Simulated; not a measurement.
A starting guess for In2O3:

```
CELL_PARAMETERS angstrom
     -5.05850     5.05850     5.05850
      5.05850    -5.05850     5.05850
      5.05850     5.05850    -5.05850
ATOMIC_POSITIONS crystal
  In 0.50000 0.50000 0.50000
  In 0.50000 0.00000 0.00000
  In 0.00000 0.50000 0.00000
  In 0.00000 0.00000 0.50000
  In 0.25000 0.71630 0.46630
  In 0.75000 0.78370 0.03370
  In 0.46630 0.25000 0.71630
  In 0.03370 0.75000 0.78370
  In 0.71630 0.46630 0.25000
  In 0.78370 0.03370 0.75000
  In 0.75000 0.28370 0.53370
  In 0.25000 0.21630 0.96630
  In 0.53370 0.75000 0.28370
  In 0.96630 0.25000 0.21630
  In 0.28370 0.53370 0.75000
  In 0.21630 0.96630 0.25000
  O  0.53540 0.77080 0.54700
  O  0.72380 0.98840 0.95300
  O  0.96460 0.51160 0.23540
  O  0.77620 0.72920 0.26460
  O  0.54700 0.53540 0.77080
  O  0.95300 0.72380 0.98840
  O  0.23540 0.96460 0.51160
  O  0.26460 0.77620 0.72920
  O  0.77080 0.54700 0.53540
  O  0.98840 0.95300 0.72380
  O  0.51160 0.23540 0.96460
  O  0.72920 0.26460 0.77620
  O  0.46460 0.22920 0.45300
  O  0.27620 0.01160 0.04700
  O  0.03540 0.48840 0.76460
  O  0.22380 0.27080 0.73540
  O  0.45300 0.46460 0.22920
  O  0.04700 0.27620 0.01160
  O  0.76460 0.03540 0.48840
  O  0.73540 0.22380 0.27080
  O  0.22920 0.45300 0.46460
  O  0.01160 0.04700 0.27620
  O  0.48840 0.76460 0.03540
  O  0.27080 0.73540 0.22380
```

Problem. What pressure and largest force component does plane-wave PAW LDA find here?

Solution. -3.2 GPa and 0.27 eV/Å.

Problem. Cell and atoms are relaxed under the start's symmetry. What changes?

Solution. The volume shrinks by 1.6 % and the energy changes by -5 meV/atom; space group Ia-3. Structure at the end of this first relaxation, on a 4×4×4 k-mesh:
```
CELL_PARAMETERS angstrom
     -5.03108     5.03108     5.03108
      5.03108    -5.03108     5.03108
      5.03108     5.03108    -5.03108
ATOMIC_POSITIONS crystal
  In 0.50000 0.50000 0.50000
  In 0.50000 0.00000 0.00000
  In 0.00000 0.50000 0.00000
  In 0.00000 0.00000 0.50000
  In 0.25000 0.71639 0.46639
  In 0.75000 0.78361 0.03361
  In 0.46639 0.25000 0.71639
  In 0.03361 0.75000 0.78361
  In 0.71639 0.46639 0.25000
  In 0.78361 0.03361 0.75000
  In 0.75000 0.28361 0.53361
  In 0.25000 0.21639 0.96639
  In 0.53361 0.75000 0.28361
  In 0.96639 0.25000 0.21639
  In 0.28361 0.53361 0.75000
  In 0.21639 0.96639 0.25000
  O  0.53618 0.77205 0.54450
  O  0.72754 0.99168 0.95550
  O  0.96382 0.50832 0.23587
  O  0.77246 0.72795 0.26413
  O  0.54450 0.53618 0.77205
  O  0.95550 0.72754 0.99168
  O  0.23587 0.96382 0.50832
  O  0.26413 0.77246 0.72795
  O  0.77205 0.54450 0.53618
  O  0.99168 0.95550 0.72754
  O  0.50832 0.23587 0.96382
  O  0.72795 0.26413 0.77246
  O  0.46382 0.22795 0.45550
  O  0.27246 0.00832 0.04450
  O  0.03618 0.49168 0.76413
  O  0.22754 0.27205 0.73587
  O  0.45550 0.46382 0.22795
  O  0.04450 0.27246 0.00832
  O  0.76413 0.03618 0.49168
  O  0.73587 0.22754 0.27205
  O  0.22795 0.45550 0.46382
  O  0.00832 0.04450 0.27246
  O  0.49168 0.76413 0.03618
  O  0.27205 0.73587 0.22754
```

The LDA relaxation kept the symmetry of its start.

Potentials: the later of the program's two PAW sets.
